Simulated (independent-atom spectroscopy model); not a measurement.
**DyIn₇Cu₅: ion backscattering**

Material: DyIn₇Cu₅, density 8.616 g/cm³ (from a DFT-relaxed cell). Simulated ion backscattering from a thin film (Rutherford cross sections with L'Ecuyer screening, mean atomic weights, no energy loss or resonances); ideal resolution, and atoms about as light as the ion give no peak.

Input settings:

```yaml
task: "rbs"
elements: ["Dy", "In", "Cu"]
counts: [1, 7, 5]
density: 8.616   # g/cm^3
ion: "He"
ion_energy: 2.0   # MeV
scattering_angle: 150   # deg
```

Conditions: 2 MeV ⁴He ions, scattering angle 150°.

| energy (keV) | assignment | relative intensity | kinematic factor | cross section (b/sr) |
| --- | --- | --- | --- | --- |
| 1581 | Cu | 25.0 | 0.7903 | 1.24 |
| 1756 | In | 100.0 | 0.8780 | 3.53 |
| 1824 | Dy | 25.8 | 0.9122 | 6.39 |

Task: How do the shares of the listed intensity compare with the atomic fractions?

Result: In: 66.3 % of the intensity, 53.8 % of the atoms; Dy: 17.1 % of the intensity, 7.7 % of the atoms; Cu: 16.6 % of the intensity, 38.5 % of the atoms. The Rutherford cross section grows roughly as Z².
